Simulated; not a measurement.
PbI2 (CdI2 type)

```yaml
crystal:
  lattice:
    - [4.55992, 0.00000, 0.00000]
    - [-2.27996, 3.94900, 0.00000]
    - [0.00000, 0.00000, 7.05391]
  atoms:
    - { symbol: Pb, position: [0.00000, 0.00000, 0.00000] }
    - { symbol: I, position: [0.33333, 0.66667, 0.26672] }
    - { symbol: I, position: [0.66667, 0.33333, 0.73328] }
```

Grid over V/V₀ and (c/a)/(c/a)₀, subscript 0 meaning the relaxed cell; the conventional c axis lies along z; no internal relaxation.

These are r2SCAN+rVV10 (plane waves to 500 eV, PAW, scalar-relativistic) values and carry that method's errors. k mesh 8×8×5 (Γ-centred), Fermi-Dirac smearing 0.05 eV. E stands for the smeared free energy. As the atoms are clamped, bonds stretch with the cell, which overstates energies and stresses. PbI2 was relaxed with its symmetry unable to fall. Spin-orbit coupling is left out, though I and Pb are heavy. ΔE is measured from the relaxed starting cell.

| ΔE (meV/atom) | V/V₀ = 0.960 | V/V₀ = 0.980 | V/V₀ = 1.000 | V/V₀ = 1.020 | V/V₀ = 1.040 |
|---|---|---|---|---|---|
| (c/a)/(c/a)₀ = 0.920 | 14.2 | 9.2 | ___ | 9.1 | 13.2 |
| (c/a)/(c/a)₀ = 0.960 | 8.6 | 3.6 | 1.9 | ___ | 7.3 |
| (c/a)/(c/a)₀ = 1.000 | 6.6 | 1.6 | 0.0 | 1.4 | 5.6 |
| (c/a)/(c/a)₀ = 1.040 | 8.1 | ___ | 2.0 | 3.6 | 7.9 |
| (c/a)/(c/a)₀ = 1.080 | 13.4 | 8.9 | ___ | 9.7 | 14.3 |

**Question.** Complete the blanks.

**Answer.** 
- (c/a)/(c/a)₀ = 0.920, V/V₀ = 1.000: 7.7
- (c/a)/(c/a)₀ = 0.960, V/V₀ = 1.020: 3.3
- (c/a)/(c/a)₀ = 1.040, V/V₀ = 0.980: 3.4
- (c/a)/(c/a)₀ = 1.080, V/V₀ = 1.000: 7.8

(A scan under strain: stresses follow from slopes of the energy per volume, elastic moduli from its curvatures.)
